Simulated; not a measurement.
Nb2OSTe:
```xyz
5
Lattice="4.0897 0.0000 0.0000 0.0000 4.0897 0.0000 0.0000 0.0000 34.0000" Properties=species:S:1:pos:R:3 pbc="T T F"
O      0.0000     0.0000    16.2411
Nb     2.0448     0.0000    16.7897
Nb     0.0000     2.0448    16.7897
Te     2.0448     2.0448    18.8155
S      2.0448     2.0448    15.1845
```
Free-standing layer in the xy plane with vacuum along z and no interaction between images.

Relaxed with PBE.

Problem. All from PBE in a plane-wave PAW code, unless another level is named. Give the dynamical stability at Γ.

Solution. no clearly imaginary mode.

Problem. And the highest zone-centre frequency?

Solution. 490 cm^-1.

Space group P4mm (V2Se2O-type). The layer was typed in or built on a layer type; whether it exists free-standing was not checked. The PBE relaxation kept the symmetry of its start. The workflow began spin-polarised and lost its moments. As this level gives no gap, phonon frequencies hold no LO–TO term and depend on the k-mesh and smearing (Fermi–Dirac, 0.1 eV here). Spin–orbit coupling is left out wherever it is not named.

Potentials: the later of the program's two PAW sets.
